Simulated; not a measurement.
A starting guess for ReC:

```
CELL_PARAMETERS angstrom
      2.73981     0.00000     0.00000
      0.00000     2.73981     0.00000
      0.00000     0.00000     2.73981
ATOMIC_POSITIONS crystal
  Re 0.00000 0.00000 0.00000
  C  0.50000 0.50000 0.50000
```

What pressure does PBE in a plane-wave PAW code find here?

-18.1 GPa.

Cell and atoms are relaxed under the start's symmetry. What changes?

The volume shrinks by 5.0 % and the energy changes by -30 meV/atom; space group Pm-3m. Structure at the end of this first relaxation, on a coarse k-mesh:
```
CELL_PARAMETERS angstrom
      2.69332     0.00000     0.00000
      0.00000     2.69332     0.00000
      0.00000     0.00000     2.69332
ATOMIC_POSITIONS crystal
  Re 0.00000 0.00000 0.00000
  C  0.50000 0.50000 0.50000
```

A made-up cell: these elements were put on the sites of a structure type; neither database checked (COD, Materials Project) lists it. Whether it is the stable phase at ambient conditions was not checked. The PBE relaxation kept the symmetry of its start; its stability against distortions is not shown here. No spin polarisation was allowed. Spin–orbit coupling is left out wherever it is not named.

Potentials: the later of the program's two PAW sets.
